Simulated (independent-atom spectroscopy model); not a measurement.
Simulated for a thin foil from relativistic binary-encounter-Bethe cross sections with tabulated yields, Coster-Kronig feeding and branching; no absorption or detector response. Only a fixed set of main lines is modelled (Kα, Kβ; from Sc Lℓ, Lη, Lα, Lβ1-4,6,15, Lγ1-3; from Gd Mα and Mβ, which are rough), and Siegbahn partners within 80 eV are merged at their weighted mean. Lines under 0.5 % are left out. Conditions: 200 keV beam, spectrum up to 40 keV.

Q: Every element of the compound shows at least one peak. Which elements are present, and in what ratio?

| energy (keV) | relative intensity |
| --- | --- |
| 0.525 | 100.0 |
| 0.678 | 2.4 |
| 0.693 | 0.63 |
| 0.776 | 26.9 |
| 0.791 | 7.7 |
| 0.866 | 1.5 |
| 1.773 | 54.0 |
| 1.834 | 17.0 |
| 3.954 | 2.3 |
| 4.331 | 0.74 |
| 4.465 | 60.0 |
| 4.827 | 26.7 |
| 4.897 | 10.5 |
| 4.994 | 0.52 |
| 5.157 | 9.5 |
| 5.531 | 4.3 |
| 5.804 | 2.4 |
| 6.925 | 32.4 |
| 7.387 | 1.5 |
| 7.649 | 4.4 |
| 8.391 | 31.6 |
| 9.525 | 2.1 |
| 9.672 | 14.2 |
| 9.819 | 2.7 |
| 9.960 | 5.6 |
| 11.285 | 2.6 |
| 11.646 | 1.2 |
| 31.817 | 4.3 |
| 32.194 | 8.0 |
| 36.353 | 2.4 |
| 37.257 | 0.50 |

In this model the signal per atom, relative to the largest, is 0.309 for the peak at 0.525, 0.600 for the peak at 6.925, 1.00 for the peak at 1.773, 0.556 for the peak at 4.465.

A: Ba₂CoWO₆. Assignments: 0.525 O Kα1,2, 0.678 Co Lℓ, 0.693 Co Lη, 0.776 Co Lα1,2, 0.791 Co Lβ1, 0.866 Co Lβ3,4, 1.773 W Mα1,2, 1.834 W Mβ, 3.954 Ba Lℓ, 4.331 Ba Lη, 4.465 Ba Lα1,2, 4.827 Ba Lβ1, 4.897 Ba Lβ3,4, 4.994 Ba Lβ6, 5.157 Ba Lβ2,15, 5.531 Ba Lγ1, 5.804 Ba Lγ2,3, 6.925 Co Kα1,2, 7.387 W Lℓ, 7.649 Co Kβ1,3, 8.391 W Lα1,2, 9.525 W Lβ4, 9.672 W Lβ1, 9.819 W Lβ3, 9.960 W Lβ2,15, 11.285 W Lγ1, 11.646 W Lγ2,3, 31.817 Ba Kα2, 32.194 Ba Kα1, 36.353 Ba Kβ1,3, 37.257 Ba Kβ2. Intensity over signal per atom gives O 100.0/0.309 ≈ 320, Co 32.4/0.600 ≈ 54, W 54.0/1.00 ≈ 54, Ba 60.0/0.556 ≈ 110, in the ratio 6 : 1 : 1 : 2.
